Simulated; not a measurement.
A starting guess for PbSe:

```
CELL_PARAMETERS angstrom
      0.00000     3.01908     3.01908
      3.01908     0.00000     3.01908
      3.01908     3.01908     0.00000
ATOMIC_POSITIONS crystal
  Se 0.00000 0.00000 0.00000
  Pb 0.50000 0.50000 0.50000
```

Task: What pressure does plane-wave PAW PBE find here?

Result: 4.9 GPa.

Task: Cell and atoms are relaxed under the start's symmetry. What changes?

Result: The volume grows by 9.2 % and the energy changes by -36 meV/atom; space group Fm-3m. Structure at the end of this first relaxation, on a coarse k-mesh:
```
CELL_PARAMETERS angstrom
      0.00000     3.10863     3.10863
      3.10863     0.00000     3.10863
      3.10863     3.10863     0.00000
ATOMIC_POSITIONS crystal
  Se 0.00000 0.00000 0.00000
  Pb 0.50000 0.50000 0.50000
```

The PBE relaxation kept the symmetry of its start. Scalar-relativistic: spin–orbit coupling is off unless named, which matters more the heavier the elements.

Potentials: the later of the program's two PAW sets.
